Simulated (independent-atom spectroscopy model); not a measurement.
Simulated for a thin foil from relativistic binary-encounter-Bethe cross sections with tabulated yields, Coster-Kronig feeding and branching; no absorption or detector response. Only a fixed set of main lines is modelled (Kα, Kβ; from Sc Lℓ, Lη, Lα, Lβ1-4,6,15, Lγ1-3; from Gd Mα and Mβ, which are rough), and Siegbahn partners within 80 eV are merged at their weighted mean. Lines under 0.5 % are left out. Conditions: 60 keV beam, spectrum up to 20 keV.

Question: Every element of the compound shows at least one peak. Which elements are present, and in what ratio?

```tsv
energy (keV)	relative intensity
0.395	6.1
0.401	2.2
0.452	14.8
0.458	5.5
0.525	100.0
0.529	2.0
2.996	50.4
3.147	29.3
4.509	55.1
4.932	7.2
11.118	0.95
12.809	1.6
12.968	14.2
15.619	3.2
15.641	0.62
16.202	4.6
16.426	0.56
18.980	1.0
```

In this model the signal per atom, relative to the largest, is 0.546 for the peak at 4.509, 0.331 for the peak at 0.525, 1.00 for the peak at 2.996.

Answer: ThTi₂O₆. Assignments: 0.395 Ti Lℓ, 0.401 Ti Lη, 0.452 Ti Lα1,2, 0.458 Ti Lβ1, 0.525 O Kα1,2, 0.529 Ti Lβ3,4, 2.996 Th Mα1,2, 3.147 Th Mβ, 4.509 Ti Kα1,2, 4.932 Ti Kβ1,3, 11.118 Th Lℓ, 12.809 Th Lα2, 12.968 Th Lα1, 15.619 Th Lβ2,15, 15.641 Th Lβ4, 16.202 Th Lβ1, 16.426 Th Lβ3, 18.980 Th Lγ1. Intensity over signal per atom gives Ti 55.1/0.546 ≈ 100, O 100.0/0.331 ≈ 300, Th 50.4/1.00 ≈ 50, in the ratio 2 : 6 : 1.
